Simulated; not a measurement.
Migration: a Ge vacancy next to As started on a Ge site in diamond Ge, 63 atoms, charge −1

Theory: DFT, PBEsol, PAW, plane waves.

Command:

```sh
dft run in.yaml --threads 4 --pin off --max-ram 42750MiB --runs-dir r --events-out ev --progress --plain --backend cuda --devices 0, --max-vram 37GiB
```

The input less its lattice and atoms:

```yaml
crystal:
  symmetry: { detect: false }
kpoints:
  mp_grid: { grid: [1, 1, 1], shift: [0.25, 0.25, 0.25] }
hamiltonian:
  xc: pbesol
total_charge: -1
scf:
  occupations: { method: fermi_dirac, width: 0.01 }
neb:
  images: 5
  f_tol: 0.06
  max_iterations: 90
  relax_end_points: true
```

First end, relaxed:

```
Ge As
1.0
    11.35118    0.00000    0.00000
     0.00000   11.35118    0.00000
     0.00000    0.00000   11.35118
Ge As
62 1
Cartesian
  0.0088 0.0102 0.0165
  0.0015 0.0032 5.7083
  11.3232 5.6783 0.0024
  11.3500 5.6801 5.6690
  5.6797 11.3290 0.0055
  5.6758 0.0038 5.6697
  5.6698 5.6749 11.3483
  1.4215 1.4228 1.4521
  1.4563 1.4597 7.0811
  1.4264 7.1022 1.4259
  1.4430 7.0695 7.1101
  7.0953 1.4351 1.4315
  7.0641 1.4562 7.1027
  7.1182 7.1155 1.3866
  2.8349 2.8367 0.0305
  2.9508 2.9538 5.7911
  2.8545 8.5155 0.0001
  2.9183 8.4200 5.6820
  8.5135 2.8546 0.0009
  8.4148 2.9255 5.6690
  8.5272 8.5329 11.3217
  8.4362 8.4364 5.7361
  4.2644 4.2605 1.4436
  4.5409 4.5631 6.9309
  4.2519 9.9293 1.4433
  4.2755 9.9124 7.0890
  9.9276 4.2566 1.4406
  9.9073 4.2745 7.0848
  9.9360 9.9401 1.4215
  9.9031 9.9110 7.0814
  2.8680 0.0188 2.8874
  2.8460 0.0009 8.5179
  2.8868 5.7144 2.8848
  2.8602 5.5883 8.4872
  8.5132 0.0055 2.8603
  8.5081 0.0165 8.5018
  8.4676 5.6676 2.8568
  8.4282 5.7127 8.4448
  4.2700 1.4852 4.2951
  4.2536 1.4219 9.9497
  4.4814 6.9225 4.3686
  4.2429 7.0737 9.8969
  9.9087 1.4568 4.2682
  9.9318 1.4262 9.9287
  9.9037 7.1007 4.2641
  9.9096 7.0913 9.8895
  0.0146 2.8647 2.8829
  11.3494 2.8477 8.5182
  0.0024 8.5149 2.8619
  0.0066 8.5154 8.5037
  5.7279 2.9027 2.8978
  5.5879 2.8718 8.4819
  5.6808 8.4687 2.8602
  5.7133 8.4288 8.4448
  1.4747 4.2670 4.2957
  1.4148 4.2573 9.9529
  1.4528 9.9133 4.2666
  1.4221 9.9362 9.9288
  6.9039 4.5264 4.3908
  7.0694 4.2479 9.8991
  7.1009 9.9109 4.2705
  7.0854 9.9162 9.8882
  6.7878 6.7858 6.8061
```

The last end differs by the jump below and was relaxed too.

Atom 63 (As) jumps. The converged band:

```tsv
image	path length (Å)	energy (eV)	x of the mover (Å)	y (Å)	z (Å)
0	0.00	0.000	6.788	6.786	6.806
1	0.28	0.030	6.665	6.658	6.709
2	0.57	0.090	6.528	6.524	6.564
3	0.86	0.118	6.388	6.392	6.390
4	1.15	0.089	6.248	6.261	6.213
5	1.44	0.030	6.112	6.126	6.069
6	1.72	0.000	5.987	5.996	5.973
```

Highest image (3):

```xyz
63
Lattice="11.3512 0.0000 0.0000 0.0000 11.3512 0.0000 0.0000 0.0000 11.3512" Properties=species:S:1:pos:R:3 pbc="T T T"
Ge    0.0034    0.0076    0.0028
Ge   11.3323   11.3342    5.7059
Ge   11.3282    5.6850   11.3457
Ge   11.3481    5.6916    5.6686
Ge    5.6842   11.3310   11.3463
Ge    5.6868   11.3500    5.6715
Ge    5.6688    5.6765    0.0115
Ge    1.4221    1.4269    1.4260
Ge    1.4443    1.4515    7.0741
Ge    1.4484    7.1006    1.4343
Ge    1.4287    7.0940    7.1114
Ge    7.0924    1.4548    1.4338
Ge    7.0898    1.4357    7.1086
Ge    7.1078    7.1091    1.4174
Ge    2.8516    2.8547    0.0353
Ge    2.9308    2.9341    5.7484
Ge    2.8432    8.5285   11.3500
Ge    2.8654    8.4979    5.6902
Ge    8.5252    2.8477   11.3488
Ge    8.4934    2.8672    5.6830
Ge    8.5036    8.5093   11.3118
Ge    8.3149    8.3151    5.7503
Ge    4.2730    4.2763    1.4682
Ge    4.4618    4.4703    7.0295
Ge    4.2515    9.9380    1.4312
Ge    4.2834    9.9185    7.0971
Ge    9.9335    4.2571    1.4301
Ge    9.9114    4.2876    7.0898
Ge    9.9252    9.9309    1.3936
Ge    9.8459    9.8515    7.0316
Ge    2.8617    0.0275    2.8721
Ge    2.8380    0.0026    8.5281
Ge    2.9136    5.7339    2.9195
Ge    2.8565    5.6435    8.5141
Ge    8.5243    0.0105    2.8338
Ge    8.4981   11.3148    8.4963
Ge    8.5091    5.6800    2.8719
Ge    8.3327    5.7386    8.3531
Ge    4.2785    1.4708    4.2837
Ge    4.2523    1.4240    9.9461
Ge    4.4440    7.0469    4.4269
Ge    4.2676    7.1057    9.9081
Ge    9.9385    1.4319    4.2518
Ge    9.9150    1.4069    9.9079
Ge    9.9203    7.1421    4.2658
Ge    9.8630    7.0517    9.8605
Ge    0.0243    2.8631    2.8704
Ge   11.3483    2.8435    8.5286
Ge    0.0066    8.5279    2.8347
Ge   11.3105    8.5044    8.4969
Ge    5.7331    2.9201    2.9226
Ge    5.6401    2.8594    8.5115
Ge    5.6838    8.5112    2.8726
Ge    5.7386    8.3290    8.3487
Ge    1.4662    4.2811    4.2831
Ge    1.4190    4.2578    9.9454
Ge    1.4285    9.9422    4.2516
Ge    1.4012    9.9226    9.9096
Ge    7.0383    4.4568    4.4314
Ge    7.0928    4.2744    9.9074
Ge    7.1364    9.9262    4.2685
Ge    7.0436    9.8657    9.8576
As    6.3885    6.3921    6.3902
```

Question: What are the barriers forward and back?

Answer: 0.118 eV forward and 0.118 eV back, at the single k point (¼, ¼, ¼) without its symmetry partners and without charge corrections. The one k point singles out an axis, so the ends can be distorted along it and jumps that symmetry makes equal can differ. A level is partly filled at the highest image, and the barrier includes the smearing. This jump exchanges the vacancy with the impurity, which alone gives no long-range migration. The highest image climbed; that it is a first-order saddle isn't proved.

Time: 5 min of wall time on one NVIDIA H100 with 4 processor threads, on a host shared with other runs; peak host memory 2.7 GiB.
